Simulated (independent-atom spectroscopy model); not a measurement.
Calculated for a thin film: kinematic factor at the mean atomic weight, Rutherford cross section in the laboratory frame with L'Ecuyer screening, area = atoms × cross section. Energy loss, isotope splitting and nuclear resonances are left out, resolution is ideal, and atoms about as light as the ion give no peak. Conditions: 2.3 MeV ⁴He ions, scattering angle 165°.

Q: Every element of the compound shows at least one peak. Which elements are present, and in what ratio?

| energy (keV) | relative intensity |
| --- | --- |
| 992 | 10.9 |
| 1913 | 100.0 |
| 1927 | 37.0 |

In this model the signal per atom, relative to the largest, is 0.0492 for the peak at 992, 0.900 for the peak at 1913, 1.00 for the peak at 1927.

A: Rb₃YF₆. Assignments: 992 F, 1913 Rb, 1927 Y. Intensity over signal per atom gives F 10.9/0.0492 ≈ 220, Rb 100.0/0.900 ≈ 110, Y 37.0/1.00 ≈ 37, in the ratio 6 : 3 : 1.
